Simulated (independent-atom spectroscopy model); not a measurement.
Angle-resolved photoemission from 0.61 nm BN on InP

Simulated: angle-resolved photoelectron peak ratio of a uniform film on a substrate, with effective attenuation lengths from TPP-2M inelastic mean free paths (nominal band gaps) corrected for elastic scattering by the single-scattering albedo, Dirac-Hartree-Slater cross sections, magic-angle geometry in the dipole approximation. Angles are from the surface normal. Film BN (1.91 g/cm³) on InP (4.81 g/cm³), photon energy 1486.7 eV, peaks N 1s (film) and In 3d5/2 (substrate).

Attenuation lengths: 2.89 nm for the film peak in the film, 2.79 nm for the substrate peak in the film and 1.98 nm in the substrate.

The ratio is R = R∞·[1 − exp(−d/(L_f cos θ))]/exp(−d/(L_s cos θ)), with L_f and L_s the first two lengths and R∞ = 0.4667 the ratio of the bulk signals, which holds the third.

```tsv
emission angle (°)	film/substrate ratio
0	0.111
10	0.113
20	0.119
30	0.130
40	0.150
45	0.164
50	0.184
55	0.211
```
